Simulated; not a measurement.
From formation energies to a reaction energy: Si5W

These are results of DFT PBE, scalar-relativistic, plane waves, PAW, not measurements. Settings: cutoff 420 eV, Γ-centred meshes spaced at most about 0.3 Å⁻¹, and about 0.25 Å⁻¹ or finer for metals (2π included), Gaussian smearing. No spin polarisation.

Formation energies are uncorrected and refer to the elements' standard structures at the same level.

All energies are static (0 K, no zero-point motion). These runs have no spin–orbit coupling, which can matter for W.

A trial structure of Si5W (reached from: Mg5Ga type (P-62m); relaxed: space group P-62m (No. 189), a = 4.635 Å, c = 4.523 Å) has a formation energy of 0.240 eV/atom. At its composition the lowest mixture among the elements and 5 reference phases computed alike (others may be missing) consists of these:

```tsv
phase	source	ΔE_f (eV/atom)
Si (solid)	element	-0.001
Si2W (I4/mmm)	Materials Project	-0.339
```

The lowest database cell of Si (-0.001) lies slightly below the reference, hence the non-zero entry.

Question: Write the balanced decomposition and find its energy per atom, per formula unit and per mole of formula units.

Answer: Balancing Si and W gives Si5W → 3 Si + Si2W. The left side holds 6 atoms, and the products take 3/6 (Si) and 3/6 (Si2W) of them. The mixture therefore lies at 3/6 × (-0.001) + 3/6 × (-0.339) = -0.170 eV/atom. The reaction energy is -0.170 − (0.240) = -0.410 eV/atom. Times 6 atoms that is -2.460 eV per Si5W, and times 96.485 it is -237 kJ per mole of Si5W. Decomposition is downhill, so the trial structure is unstable against this mixture.
